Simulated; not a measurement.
SnO$_{2}$ in space group P4_2/nmc (No. 137; Sn on 2a, O on 4d) at seven volumes, plane-wave PAW PBE, shape and atoms relaxed at each. One row is withheld.

```csv
V (Å³/atom),P (GPa),gap on the k-mesh (eV)
10.830,15.95,1.27
11.187,9.52,1.07
11.544,?,?
11.901,0.00,0.79
12.258,-3.38,0.66
12.615,-6.00,0.55
12.972,-7.95,0.47
```

### Question
Fit the shown pressures and predict the withheld one.

### Answer
P = (3/2)B₀(x^(7/2) − x^(5/2))[1 + (3/4)(B′ − 4)(x − 1)] with x = (V₀/V)^(2/3). Least squares on the six rows gives V₀ = 11.901 Å³/atom, B₀ = 124 GPa, B′ = 6.68. At V = 11.544, x = 1.0205 and P = 4.18 GPa. The run itself gave 4.26 GPa.

### Question
Do the same for the gap.

### Answer
A parabola in y = ln(V/V₀) gives E_g = 0.78 + (-4.3)y + (8)y² eV; at y = -0.0305 that is 0.92 eV. The run gave 0.91 eV.

The cell is a constructed one: a structure type filled with these elements; neither database checked (COD, Materials Project) lists it. It is not the phase usual at ambient conditions (space group No. 136). The PBE relaxation kept the symmetry of its start; its stability against distortions is not shown here. Scalar-relativistic: spin–orbit coupling is off unless named, which matters more the heavier the elements.

Potentials: the later of the program's two PAW sets.
